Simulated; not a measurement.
In DFT-r²SCAN+D4 with PAW potentials, WS2 in the trigonal phase (R3m; W on 3a, S on 3a, S on 3a) relaxes to a = 3.173 Å, c = 18.815 Å. W has 6 nearest neighbours from 2.41 Å (trigonal prismatic); S on 3a has 3 nearest neighbours from 2.41 Å (trigonal pyramidal); S on 3a has 3 nearest neighbours from 2.41 Å (trigonal pyramidal). Its formation energy from the elements is -925 meV/atom, with no fitted shifts.

The Kohn–Sham gap is 1.21 eV (indirect). The screened hybrid HSE06 puts the gap at 1.63 eV. Gap from r²SCAN+D4 with spin–orbit coupling: 1.07 eV. Electrons at the band edge weigh 0.50, 0.62, 0.62 mₑ (principal values). The hole mass is 0.65, 0.65, 0.71 mₑ (principal values).

The bulk modulus is 35.1 GPa. Bader charges are W +1.46, S -0.73 e.

The first step of the workflow began from a Materials Project structure, measured or hypothetical; the Crystallography Open Database files this formula in space group No. 160, but the cells were not matched. It is not the phase usual at ambient conditions (space group No. 194). Symmetry was held in the r²SCAN+D4 relaxation; its stability against distortions is not shown here. No spin polarisation was allowed. The references are the lowest solids computed at this level, not always the standard phases. Spin–orbit coupling is left out wherever it is not named.

Potentials: the later of the program's two PAW sets.
